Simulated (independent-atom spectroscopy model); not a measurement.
## X-ray fluorescence of BaSr₂Sn₃O₉

Material: BaSr₂Sn₃O₉, density 6.371 g/cm³ (from a DFT-relaxed cell). Calculated with the Sherman equation for a thick sample under monochromatic light: primary fluorescence only, ideal detector. Only a fixed set of main lines is modelled (Kα, Kβ; from Sc Lℓ, Lη, Lα, Lβ1-4,6,15, Lγ1-3; from Gd Mα and Mβ, which are rough), and Siegbahn partners within 80 eV are merged at their weighted mean. Lines under 1 keV or 0.3 % are left out.

Input settings:

```yaml
task: "xrf"
elements: ["Ba", "Sr", "Sn", "O"]
counts: [1, 2, 3, 9]
density: 6.371   # g/cm^3
photon_energy: 12.0   # keV
incidence_angle: 90   # deg
take_off_angle: 30   # deg
```

Conditions: 12 keV photons, incidence 90°, take-off 30° from the surface.

```tsv
energy (keV)	assignment	relative intensity	depth (μm)
1.806	Sr Lα1,2	3.3	0.43
1.872	Sr Lβ1	1.7	0.47
1.943	Sr Lβ3,4	0.43	0.40
3.045	Sn Lℓ	2.8	1.0
3.272	Sn Lη	1.2	1.2
3.443	Sn Lα1,2	100.0	1.3
3.663	Sn Lβ1	56.7	1.6
3.734	Sn Lβ3,4	36.6	1.6
3.792	Sn Lβ6	0.95	1.7
3.905	Sn Lβ2,15	16.0	1.8
3.954	Ba Lℓ	2.3	1.1
4.132	Sn Lγ1	5.4	1.2
4.331	Ba Lη	0.94	1.1
4.376	Sn Lγ2,3	5.2	1.2
4.465	Ba Lα1,2	64.1	1.2
4.827	Ba Lβ1	39.8	1.3
4.897	Ba Lβ3,4	18.4	1.4
4.994	Ba Lβ6	0.66	1.4
5.157	Ba Lβ2,15	13.0	1.6
5.531	Ba Lγ1	7.8	1.6
5.804	Ba Lγ2,3	5.2	1.7
```

The depth is the 1/e sampling depth of each line in this geometry.

No peak is listed for O: its lines are not excited, lie outside the range or fall under the cut.
